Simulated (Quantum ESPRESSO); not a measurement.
## How field gradients follow strain in Li₂ZnCl₄ (Fd-3m)

```yaml
crystal:
  lattice:
    - [0.00000, 5.14246, 5.14246]
    - [5.14246, 0.00000, 5.14246]
    - [5.14246, 5.14246, 0.00000]
  atoms:
    - { symbol: Li, position: [0.12500, 0.12500, 0.62500] }
    - { symbol: Li, position: [0.12500, 0.62500, 0.12500] }
    - { symbol: Li, position: [0.12500, 0.12500, 0.12500] }
    - { symbol: Li, position: [0.62500, 0.12500, 0.12500] }
    - { symbol: Zn, position: [0.50000, 0.50000, 0.50000] }
    - { symbol: Zn, position: [0.75000, 0.75000, 0.75000] }
    - { symbol: Cl, position: [0.36333, 0.87889, 0.87889] }
    - { symbol: Cl, position: [0.37111, 0.37111, 0.88667] }
    - { symbol: Cl, position: [0.87889, 0.36333, 0.87889] }
    - { symbol: Cl, position: [0.37111, 0.37111, 0.37111] }
    - { symbol: Cl, position: [0.87889, 0.87889, 0.87889] }
    - { symbol: Cl, position: [0.37111, 0.88667, 0.37111] }
    - { symbol: Cl, position: [0.87889, 0.87889, 0.36333] }
    - { symbol: Cl, position: [0.88667, 0.37111, 0.37111] }
```
The cell was made here from a computed Materials Project entry: atoms relaxed in the unchanged cell (PBE without dispersion, pw.x of a modified build of Quantum ESPRESSO, symmetry kept). The parent is Li2ZnCl4 in Fd-3m; whether this form has been observed was not checked. Stability against distortions was not tested.

The last row's change in full: strained by +2 % along the cube axis and by -1 % across it, atoms relaxed (PBE, pw.x of Quantum ESPRESSO); the other rows go along the same path.

Method: field gradients by a PBE PAW density (pw.x of Quantum ESPRESSO, JTH datasets) with the all-electron reconstruction of Petrilli and co-workers, 25 Ha, k-mesh 4×4×4 through Γ. Values are those of the named site's first atom. Cores are frozen. Against all-electron runs on small test molecules, this scheme's |Vzz| missed by +6 % on Li, +4 % on Zn, −3 to −9 % on Cl.

| axial strain (%) | Vzz Zn (a.u.) |
|---|---|
| -2 | 0.071 |
| 0 | 0.000 |
| +2 | -0.061 |

As single numbers, gradients under 0.02 a.u. lie near what cutoff and mesh leave (some 0.003 a.u. in our sweeps); these rows share cutoff and mesh counts, so their differences are steadier.
